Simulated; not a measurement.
AgAuO2 (space group P2_1/c)

```
CELL_PARAMETERS angstrom
      5.66228     0.00000     0.00000
      0.00000     3.85292     0.00000
     -1.38248     0.00000     5.30081
ATOMIC_POSITIONS crystal
  Ag 0.50000 0.50000 0.00000
  Ag 0.50000 0.00000 0.50000
  Au 0.00000 0.50000 0.50000
  Au 0.00000 0.00000 0.00000
  O  0.19793 0.20613 0.77980
  O  0.80207 0.79387 0.22020
  O  0.80207 0.70613 0.72020
  O  0.19793 0.29387 0.27980
```

This relaxed cell (volume V₀) is scaled evenly in all directions, its shape held. The atoms relax within the cell's symmetry.

The numbers are results of r2SCAN (plane waves to 500 eV, PAW, scalar-relativistic), not measurements. k mesh 6×9×6 (Γ-centred), Fermi-Dirac smearing 0.05 eV. Energies are smeared free energies. Compression counts positive. With the shape held, the modulus is that of even scaling; a crystal free to change shape is softer. AgAuO2 is run without spin polarisation and with no Hubbard U. AgAuO2 was relaxed with its symmetry unable to fall. Spin-orbit coupling is left out, though Au is heavy. This structure of AgAuO2 comes from the Materials Project and wasn't matched to a measured cell, so whether it has been observed is unchecked. ΔE is measured from the relaxed starting cell.

```tsv
V (Å³/atom)	ΔE (meV/atom)
13.588	15.5
13.733	10.5
13.877	6.6
14.022	3.6
14.166	1.6
14.311	0.4
14.456	0.0
14.600	0.4
14.745	1.5
14.889	3.3
15.034	5.7
15.178	withheld
15.323	12.4
```

Task: Fit a third-order Birch-Murnaghan form (E₀, V₀, B₀, B₀′ free) to the given rows and predict ΔE at V = 15.178.

Result: Least squares on the 12 given rows: ΔE = E₀ + (9V₀B₀/16)·y²·[2 + (B₀′ − 4)y], y = (V₀/V)^(2/3) − 1, with V₀ = 14.454 Å³/atom, B₀ = 84.94 GPa (160.2 GPa = 1 eV/Å³; the term in eV is multiplied by 1000), B₀′ = 4.80, E₀ = 0.00 meV/atom; root-mean-square residual 0.02 meV/atom. At 15.178 the fit gives 8.7 meV/atom; the calculation gives 8.8 meV/atom, so the interpolation is off by -0.1 (-1.1 %). For the pressure the fit gives -3.69 GPa against the computed -3.73 GPa.

(Under strain, the slope of the energy per volume gives the stress and its curvature an elastic modulus.)
